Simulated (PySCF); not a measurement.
H2Cd (SMILES [CdH2]): values from several kinds of calculation

```tsv
quantity	value	level	conditions
dipole moment	0.00 D	CAM-B3LYP/def2-TZVPD, PySCF	[1]
dipole moment	0.00 D	PBE/def2-TZVPD, PySCF	[1]
highest occupied level	-9.18 eV	CAM-B3LYP/def2-TZVPD, PySCF	[1]
highest occupied level	-6.70 eV	PBE/def2-TZVPD, PySCF	[1]
mean static polarisability	34.8 bohr³	CAM-B3LYP/def2-TZVPD, PySCF	[1]
mean static polarisability	36.4 bohr³	PBE/def2-TZVPD, PySCF	[1]
orbital gap	9.16 eV	CAM-B3LYP/def2-TZVPD, PySCF	[1]
orbital gap	5.29 eV	PBE/def2-TZVPD, PySCF	[1]
```

[1] gas phase, geometry PBE0-D3(BJ)/def2-TZVPD.

Levels differ between rows, so values are not all on one footing.
